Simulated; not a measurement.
BaSi$_{2}$ (space group P-3m1)

```
BaSi2
1.0
    4.03529     0.00000     0.00000
   -2.01765     3.49467     0.00000
    0.00000     0.00000     5.19902
Ba Si
1 2
Cartesian
  0.00000   0.00000   0.00000
  2.01765   1.16489   2.90577
  0.00000   2.32978   2.29325
```

The slice is a (1 -1 0 0) plane (indices of the conventional cell) through the point (0.333, 0.667, 0.441) (fractional), spanned by u = [110] and v = [001] in vectors of this cell: u (4.04 Å) and v (5.20 Å, at 90° to u). It covers one period; positions are fractions (u, v).

These are PBEsol (plane waves to 420 eV, PAW, scalar-relativistic) values and carry that method's errors. k mesh 13×13×9. These are valence fields of a PAW run, semicore shells included where kept as valence: close to a nucleus they are smooth pseudo fields. BaSi2 was relaxed with its symmetry unable to fall. This structure of BaSi2 comes from the Materials Project and wasn't matched to a measured cell, so whether it has been observed is unchecked; the measured ambient cells at hand have space group No. 62.

Three fields on this plane, each scaled to ten steps between its own extremes (0 low, 9 high; the total valence density on a logarithmic scale, the potential cut 8 eV below its top; x marks points blanked near nuclei; v = 0 in the bottom row):

Map A
```
|xxxxxx76644344667xxxxx|
|xxxxxx76543334567xxxxx|
|xxxxx7754221224577xxxx|
|xxxx876421101124678xxx|
|xxx98742100000124789xx|
|9998753100000001357899|
|9997531000000000135799|
|8876310001111100013678|
|7753100112343211001357|
|5431000134565431000134|
|3210001246676642100012|
|1100001356777653100001|
|0000001356777653100000|
|0000001245666542100000|
|0000000123454321000000|
|0000000012232210000000|
|1100000001111100000001|
|2211100000010000001112|
|3332211111111111112233|
|5544332222222222233445|
|6655544444444444445556|
|6666655555555555556666|
|xxx77666655555666677xx|
|xxxx777765555567777xxx|
|xxxxx8776655566778xxxx|
|xxxxxx87665556678xxxxx|
|xxxxxx87655455678xxxxx|
|xxxxxx77654445677xxxxx|
```

Map B
```
|xxxxxx25777777752xxxxx|
|xxxxxx36788888763xxxxx|
|xxxxx1578888888751xxxx|
|xxxx046888888888640xxx|
|xxx24678888788887642xx|
|3446778777666777877644|
|7778887765555567788877|
|9999887654333456788999|
|9999876432101234678999|
|9998865310000013568899|
|9998764200000002467899|
|9988754200000002457889|
|9988754200000002457889|
|9988764200000002467889|
|9998765320000023567899|
|9998876542212245678899|
|9999887654434456788999|
|9999988766555667889999|
|9999998877666778899999|
|8899999877666778999998|
|6678888876666678888876|
|2235678776555677876532|
|xxx14677654445677641xx|
|xxxx035654333456530xxx|
|xxxxx0455433345540xxxx|
|xxxxxx25554445552xxxxx|
|xxxxxx14555555541xxxxx|
|xxxxxx15666666651xxxxx|
```

Map C
```
|xxxxxx87665556678xxxxx|
|xxxxxx76654445667xxxxx|
|xxxxx8765443445678xxxx|
|xxxx876543333345678xxx|
|xxx87654333333345678xx|
|8887654433333334456788|
|7766544434444434445667|
|5555444445555544444555|
|4443334456777654433344|
|3333334567888765433333|
|2222234678999876432222|
|1111234679999976432111|
|0001134679999976431100|
|0000124578999875421000|
|0000123567888765321000|
|0000123456777654321000|
|0011123345666543321110|
|1111223345555543322111|
|3322333344555443333223|
|4444444445555544444444|
|5555555555555555555555|
|7776666666666666666677|
|xxx87776666666667778xx|
|xxxx887777666777788xxx|
|xxxxx9877776777789xxxx|
|xxxxxx88776667788xxxxx|
|xxxxxx88776667788xxxxx|
|xxxxxx87766666778xxxxx|
```

Q: Assign the maps to these fields: electron localisation function (ELF); valence electron density; electrostatic potential energy of an electron, from the cell's mean.

A: A is the electron localisation function (ELF); B is the electrostatic potential energy of an electron, from the cell's mean; C is the valence electron density.
